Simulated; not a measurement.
GaMo$_{2}$N:
```cif
data_Ga2Mo4N2
_chemical_formula_sum 'Ga2 Mo4 N2'
_space_group_name_H-M_alt 'P63/mmc'
_space_group_IT_number 194
_space_group_name_Hall '-P 6c 2c'
_cell_length_a 2.84585
_cell_length_b 2.84585
_cell_length_c 14.24743
_cell_angle_alpha 90.000
_cell_angle_beta 90.000
_cell_angle_gamma 120.000
loop_
_atom_site_label
_atom_site_type_symbol
_atom_site_symmetry_multiplicity
_atom_site_Wyckoff_symbol
_atom_site_fract_x
_atom_site_fract_y
_atom_site_fract_z
_atom_site_occupancy
Ga1 Ga 2 d 0.66667 0.33333 0.25000 1
Mo1 Mo 4 f 0.33333 0.66667 0.09561 1
N1 N 2 a 0.00000 0.00000 0.00000 1
```

This is the PBEsol-relaxed structure.

### Question
All from PBEsol (plane waves, PAW), unless another level is named. Predict the electronic character.

### Answer
metallic (no gap).

### Question
Predict the formation energy from the elements (no fitted shifts).

### Answer
-25 kJ/mol of atoms.

### Question
Predict the density of states at the Fermi level.

### Answer
0.84 states/eV per atom (mean over ±0.08 eV).

Space group P6_3/mmc. The start of the workflow was typed in or built on a structure type; neither database checked (COD, Materials Project) lists it. Whether it is the stable phase at ambient conditions was not checked. The PBEsol relaxation kept the symmetry of its start; its stability against distortions is not shown here. The workflow began spin-polarised and lost its moments. The references are the lowest solids computed at this level, not always the standard phases (solids in place of the gases). Spin–orbit coupling is left out wherever it is not named.

Potentials: the earlier of the program's two PAW sets. The files were generated under PBE; for other functionals the program regenerates the frozen cores, and for LDA and PBEsol the local potential too.
